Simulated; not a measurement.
Li2ZrO3: rattling a relaxed structure

The structure comes from a generated guess, relaxed at this level; another structure or a mixture of phases may lie lower.

Level of theory: DFT PBE, scalar-relativistic, plane waves, PAW. Plane waves to 420 eV, a k mesh through Γ of 4×4×6 on the computed 12-atom cell and Gaussian smearing (0.02 eV); no spin polarisation.

The cell below (12 atoms, space group Cmcm (No. 63)) is relaxed within its symmetry.

```cif
data_structure
_symmetry_space_group_name_H-M 'P 1'
_symmetry_Int_Tables_number 1
_cell_length_a 6.2594
_cell_length_b 6.2594
_cell_length_c 4.1846
_cell_angle_alpha 90.000
_cell_angle_beta 90.000
_cell_angle_gamma 62.943
_cell_volume 146.01
loop_
_atom_site_label
_atom_site_type_symbol
_atom_site_fract_x
_atom_site_fract_y
_atom_site_fract_z
_atom_site_occupancy
Li1 Li 0.05274 0.33292 0.25000 1
Li2 Li 0.66708 0.94726 0.25000 1
Li3 Li 0.94726 0.66708 0.75000 1
Li4 Li 0.33292 0.05274 0.75000 1
Zr1 Zr 0.30505 0.69495 0.25000 1
Zr2 Zr 0.69495 0.30505 0.75000 1
O1 O 0.99803 0.32101 0.75000 1
O2 O 0.67899 0.00197 0.75000 1
O3 O 0.00197 0.67899 0.25000 1
O4 O 0.32101 0.99803 0.25000 1
O5 O 0.36793 0.63207 0.75000 1
O6 O 0.63207 0.36793 0.25000 1
```

For the test it was strained at random (σ = 1.5 % a component), the atoms were moved at random (σ = 0.10 Å), and all was relaxed again on a coarse 4×4×4 mesh (in the run’s order of axes) with 0.10 eV smearing, with no symmetry imposed.

Q: Is the structure stable against such a distortion?

A: It returns, within 1 meV/atom of the unmoved cell on that mesh and with the same symmetry when read at 0.1 Å (P-1 at 0.01 Å, so small strains and shifts remain). No instability shows in this cell; modes of other wave vectors, which need another repeat, aren't tested.

Wall-clock times with 12 atoms in the input, where recorded: PBE single point, 4.7 s; PBE cell relaxation (2 runs), 23 to 91 s each. They ran on one thread of Intel Xeon 6975P-C (Granite Rapids). Launch command: `dft run input.yaml --threads 1 --pin off --max-ram 2560MiB --backend cpu --events-out ev --progress --plain --runs-dir out`. Each time covers all that its run computed. The hosts were shared with other jobs. The program was a development build.
